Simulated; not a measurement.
A starting guess for CoSi:

```xyz
8
Lattice="4.4380 0.0000 0.0000 0.0000 4.4380 0.0000 0.0000 0.0000 4.4380" Properties=species:S:1:pos:R:3 pbc="T T T"
Co     0.6213     0.6213     0.6213
Co     1.5977     3.8167     2.8403
Co     2.8403     1.5977     3.8167
Co     3.8167     2.8403     1.5977
Si     3.7412     3.7412     3.7412
Si     2.9158     0.6968     1.5222
Si     1.5222     2.9158     0.6968
Si     0.6968     1.5222     2.9158
```

Spin-polarised; directions of the starting spins, atom by atom: ↑ ↑ ↑ ↑ 0 0 0 0.

Q: What pressure and largest force component does r²SCAN in a plane-wave PAW code find here?

A: -7.7 GPa and 0.13 eV/Å.

Q: Cell and atoms are relaxed under the start's symmetry. What changes?

A: The volume shrinks by 3.7 % and the energy changes by -13 meV/atom; space group P2_13. Structure at the end of this first relaxation, on a coarse k-mesh:
```xyz
8
Lattice="4.3830 0.0000 0.0000 0.0000 4.3830 0.0000 0.0000 0.0000 4.3830" Properties=species:S:1:pos:R:3 pbc="T T T"
Co     0.6386     0.6386     0.6386
Co     1.5529     3.7444     2.8301
Co     2.8301     1.5529     3.7444
Co     3.7444     2.8301     1.5529
Si     3.6977     3.6977     3.6977
Si     2.8768     0.6853     1.5062
Si     1.5062     2.8768     0.6853
Si     0.6853     1.5062     2.8768
```

Symmetry was held in the r²SCAN relaxation. The workflow began spin-polarised and lost its moments.

Potentials: the later of the program's two PAW sets.
